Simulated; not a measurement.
With DFT-PBEsol with PAW potentials, FeB in the orthorhombic phase (Cmcm; Fe on 4c, B on 4c) relaxes to a = 2.835 Å, b = 7.382 Å, c = 2.952 Å. Its formation energy from the elements is -0.46 eV/atom, with no fitted shifts.

Electronic character: metallic (no gap). The magnetic state found is ferromagnetic. The net moment is 0.56 μB per atom.

The workflow started from a Materials Project entry (that database holds measured and hypothetical structures alike); the Crystallography Open Database copy checked does not list it. COD files the formula under space group No. 62. Its standing as an ambient phase is unchecked. The PBEsol relaxation kept the symmetry of its start; its stability against distortions is not shown here. Magnetic state: ferromagnetic, chosen from 5 collinear starts compared on coarse meshes (ties went to the first, and starts can fall back to one state), not a proven ground state. The references are the lowest solids computed at this level, not always the standard phases.

Potentials: the later of the program's two PAW sets.
